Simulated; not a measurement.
# YMgF3: balancing the decomposition

The calculation used DFT PBE, scalar-relativistic, plane waves, PAW. All cells share a 420 eV cutoff and Γ-centred k meshes spaced at most about 0.3 Å⁻¹ (about 0.25 or finer for metals, 2π included). No spin polarisation.

The zero of energy is the elements' standard structures at the same level (F₂ as a molecule); no fitted shifts are applied.

These are static total energies at zero pressure.

A trial structure of YMgF3 (reached from: KNbO3 type (Pm); relaxed: space group Pm (No. 6), a = 4.206 Å, b = 3.725 Å, c = 6.222 Å, β = 109.6°) has a formation energy of -2.989 eV/atom. At its composition the lowest mixture among the elements and 11 reference phases computed alike (others may be missing) consists of these:

| phase | source | ΔE_f (eV/atom) |
| --- | --- | --- |
| Mg (solid) | element | -0.002 |
| YF3 (Pnma) | COD | -4.114 |

The lowest database cell of Mg (-0.002) lies slightly below the reference, hence the non-zero entry.

Task: Write the balanced decomposition and find its energy per atom, per formula unit and per mole of formula units.

Result: Balancing Y, Mg and F gives YMgF3 → Mg + YF3. The left side holds 5 atoms, and the products take 1/5 (Mg) and 4/5 (YF3) of them. The mixture therefore lies at 1/5 × (-0.002) + 4/5 × (-4.114) = -3.292 eV/atom. The reaction energy is -3.292 − (-2.989) = -0.303 eV/atom. Times 5 atoms that is -1.515 eV per YMgF3, and times 96.485 it is -146 kJ per mole of YMgF3. Decomposition is downhill, so the trial structure is unstable against this mixture.
